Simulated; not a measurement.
Al (fcc (Cu type), Fm-3m) at seven volumes, plane-wave PAW LDA, scaled uniformly. One row is withheld.

```json
[
 {"V (Å³/atom)": "14.378", "P (GPa)": "9.71"},
 {"V (Å³/atom)": "14.852", "P (GPa)": "?"},
 {"V (Å³/atom)": "15.326", "P (GPa)": "2.69"},
 {"V (Å³/atom)": "15.800", "P (GPa)": "0.00"},
 {"V (Å³/atom)": "16.273", "P (GPa)": "-2.27"},
 {"V (Å³/atom)": "16.747", "P (GPa)": "-4.23"},
 {"V (Å³/atom)": "17.221", "P (GPa)": "-5.91"}
]
```

Question: Fit the shown pressures and predict the withheld one.

Answer: P = (3/2)B₀(x^(7/2) − x^(5/2))[1 + (3/4)(B′ − 4)(x − 1)] with x = (V₀/V)^(2/3). Least squares on the six rows gives V₀ = 15.800 Å³/atom, B₀ = 83.1 GPa, B′ = 4.52. At V = 14.852, x = 1.0421 and P = 5.92 GPa. The run itself gave 5.90 GPa.

The cell was relaxed with LDA under the symmetry of its start.

Potentials: the earlier of the program's two PAW sets. The files were generated under PBE; for other functionals the program regenerates the frozen cores, and for LDA and PBEsol the local potential too.
